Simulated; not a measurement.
MoIr:
```
CELL_PARAMETERS angstrom
      2.73566     0.00000     0.00000
      0.00000     2.73566     0.00000
      0.00000     0.00000     3.88330
ATOMIC_POSITIONS crystal
  Ir 0.00000 0.00000 0.00000
  Mo 0.50000 0.50000 0.50000
```

This is the PBEsol-relaxed structure. Cartesian axes are those of the cell as given.

Question: All from DFT-PBEsol with PAW potentials, unless another level is named. Predict the bulk modulus (Birch–Murnaghan fit).

Answer: 3390 kbar.

Question: What about the elastic constants (relaxed ions, GPa)?

Answer: C11 = 677, C12 = 99.6, C13 = 237, C33 = 563, C44 = 243, C66 = 102.

Space group P4/mmm (L1₀ or tetragonal B2). The start of the workflow was typed in or built on a structure type; neither database checked (COD, Materials Project) lists it. COD files the formula under space group No. 51. Whether it is the stable phase at ambient conditions was not checked. Symmetry was held in the PBEsol relaxation; its stability against distortions is not shown here. No spin polarisation was allowed. As this level gives no gap, shear constants depend on the k-mesh and smearing (Fermi–Dirac, 0.1 eV here). Scalar-relativistic: spin–orbit coupling is off unless named, which matters more the heavier the elements.

Potentials: the earlier of the program's two PAW sets. The files were generated under PBE; for other functionals the program regenerates the frozen cores, and for LDA and PBEsol the local potential too.
